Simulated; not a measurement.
Consider the following.

FeBiO3:
```yaml
crystal:
  lattice:
    - [-2.86714, 3.69433, 2.99090]
    - [2.86714, -3.69433, 2.99090]
    - [2.86714, 3.69433, -2.99090]
  atoms:
    - { symbol: Bi, position: [0.86378, 0.11378, 0.75000] }
    - { symbol: Fe, position: [0.04528, 0.54528, 0.50000] }
    - { symbol: O, position: [0.22714, 0.47714, 0.75000] }
    - { symbol: O, position: [0.73011, 0.46061, 0.73050] }
    - { symbol: O, position: [0.73011, 0.99961, 0.26950] }
    - { symbol: Bi, position: [0.36378, 0.11378, 0.25000] }
    - { symbol: Fe, position: [0.54528, 0.54528, 0.00000] }
    - { symbol: O, position: [0.72714, 0.47714, 0.25000] }
    - { symbol: O, position: [0.23011, 0.46061, 0.23050] }
    - { symbol: O, position: [0.23011, 0.99961, 0.76950] }
```
The run is spin-polarised.

This is the PBEsol-relaxed structure. x, y and z are the axes in which the lattice vectors are written.

Q: All from PBEsol in a plane-wave PAW code, unless another level is named. Give the magnetic order.

A: antiferromagnetic.

Q: Next, the electronic dielectric constant ε∞ (DFPT)?

A: 12.0 (xx), 17.3 (yy), 9.12 (zz).

Q: What about the Born charges (a third of the trace)?

A: Bi +4.54, Fe +3.79, O -2.93 to -2.48 e.

Space group Amm2. The start of the workflow was typed in or built on a structure type; neither database checked (COD, Materials Project) lists it. It is not the phase usual at ambient conditions (space group No. 161). The PBEsol relaxation kept the symmetry of its start, as lowered by the spin order; whether a distortion lowers the energy is not shown. The final state is antiferromagnetic, chosen from 5 collinear starts compared on coarse meshes (ties went to the first, and starts can fall back to one state), not a proven ground state. No Hubbard U is applied. Scalar-relativistic: spin–orbit coupling is off unless named, which matters more the heavier the elements.

Potentials: the later of the program's two PAW sets.
